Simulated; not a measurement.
The start is a database structure of Na2S (Materials Project). The cell and all atomic positions are relaxed at zero pressure with r2SCAN (plane waves to 500 eV, PAW, scalar-relativistic). The first steps use a coarse 6×6×6 k-mesh.

Starting cell:
```
CELL_PARAMETERS angstrom
      0.00000     3.24916     3.24916
      3.24916     0.00000     3.24916
      3.24916     3.24916     0.00000
ATOMIC_POSITIONS crystal
  Na 0.25000 0.25000 0.25000
  Na 0.75000 0.75000 0.75000
  S  0.00000 0.00000 0.00000
```

### Question
How much energy is released per atom?

### Answer
Under 1 meV/atom.

### Question
How does the volume change?

### Answer
+0.6 %, from 22.87 to 23.00 Å³/atom.

### Question
What band gap does the relaxed structure have at this level?

### Answer
3.09 eV, direct at Γ (no spin-orbit coupling).

### Question
Give the final cell and atomic positions.

### Answer

```cif
data_Na8S4
_chemical_formula_sum 'Na8 S4'
_space_group_name_H-M_alt 'Fm-3m'
_space_group_IT_number 225
_space_group_name_Hall '-F 4 2 3'
_cell_length_a 6.51126
_cell_length_b 6.51126
_cell_length_c 6.51126
_cell_angle_alpha 90.000
_cell_angle_beta 90.000
_cell_angle_gamma 90.000
loop_
_atom_site_label
_atom_site_type_symbol
_atom_site_symmetry_multiplicity
_atom_site_Wyckoff_symbol
_atom_site_fract_x
_atom_site_fract_y
_atom_site_fract_z
_atom_site_occupancy
Na1 Na 8 c 0.25000 0.25000 0.25000 1
S1 S 4 a 0.00000 0.00000 0.00000 1
```
(The calculation used a cell of 3 atoms; values per cell refer to that cell.)

The space group stays Fm-3m (No. 225) (the run could not lower it); the end is anti-fluorite type, with 3 atoms in the primitive cell. Final values are on a 9×9×9 k-mesh of the relaxed cell. No spin polarisation in the result.

The run could not lose the symmetry of its start; a randomly shaken copy of 3 atoms returns to this structure.

All atoms sit on sites fixed by symmetry, so only the cell could relax.
